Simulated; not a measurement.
Here is the system:

SnSe:
```xyz
2
Lattice="0.0000 3.3637 3.3637 3.3637 0.0000 3.3637 3.3637 3.3637 0.0000" Properties=species:S:1:pos:R:3 pbc="T T T"
Se     1.6818     1.6818     1.6818
Sn     0.0000     0.0000     0.0000
```

This is the r²SCAN-relaxed structure.

Question: All from plane-wave PAW r²SCAN, unless another level is named. Estimate the electronic character.

Answer: no gap, with almost no states at the Fermi level (zero-gap or semimetallic).

Question: And the HSE06 gap on the r²SCAN cell?

Answer: 0.30 eV (a hybrid on a coarse mesh can open a false gap in a semimetal).

Question: What about the formation energy from the elements (no fitted shifts)?

Answer: -0.12 eV/atom.

Question: Next, the gap with spin–orbit coupling?

Answer: none (metallic).

Space group F-43m (zinc blende). The start of the workflow was typed in or built on a structure type; neither database checked (COD, Materials Project) lists it. It is not the phase usual at ambient conditions (space group No. 62). The r²SCAN relaxation kept the symmetry of its start. At this level the phase is mechanically unstable. A small band overlap can be real or an error of a semilocal functional. The references are the lowest solids computed at this level, not always the standard phases. Spin–orbit coupling is left out wherever it is not named.

Potentials: the earlier of the program's two PAW sets. The files were generated under PBE; for other functionals the program regenerates the frozen cores, and for LDA and PBEsol the local potential too.
